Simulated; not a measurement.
KBr (rock salt, Fm-3m) at seven volumes, r²SCAN in a plane-wave PAW code, scaled uniformly. One row is withheld.

```json
[
 {"V (Å³/atom)": "32.834", "P (GPa)": "?", "gap on the k-mesh (eV)": "?"},
 {"V (Å³/atom)": "33.917", "P (GPa)": "1.15", "gap on the k-mesh (eV)": "5.25"},
 {"V (Å³/atom)": "34.999", "P (GPa)": "0.52", "gap on the k-mesh (eV)": "5.15"},
 {"V (Å³/atom)": "36.082", "P (GPa)": "0.00", "gap on the k-mesh (eV)": "5.07"},
 {"V (Å³/atom)": "37.164", "P (GPa)": "-0.44", "gap on the k-mesh (eV)": "4.98"},
 {"V (Å³/atom)": "38.247", "P (GPa)": "-0.80", "gap on the k-mesh (eV)": "4.91"},
 {"V (Å³/atom)": "39.329", "P (GPa)": "-1.11", "gap on the k-mesh (eV)": "4.83"}
]
```

**Question.** Fit the shown pressures and predict the withheld one.

**Answer.** P = (3/2)B₀(x^(7/2) − x^(5/2))[1 + (3/4)(B′ − 4)(x − 1)] with x = (V₀/V)^(2/3). Least squares on the six rows gives V₀ = 36.079 Å³/atom, B₀ = 15.9 GPa, B′ = 5.00. At V = 32.834, x = 1.0648 and P = 1.90 GPa. The run itself gave 1.90 GPa.

**Question.** Do the same for the gap.

**Answer.** A parabola in y = ln(V/V₀) gives E_g = 5.07 + (-2.8)y + (1)y² eV; at y = -0.0942 that is 5.35 eV. The run gave 5.35 eV.

The cell was relaxed with r²SCAN under the symmetry of its start; phonons on a q-mesh show no instability. Scalar-relativistic: spin–orbit coupling is off unless named, which matters more the heavier the elements.

Potentials: the later of the program's two PAW sets.
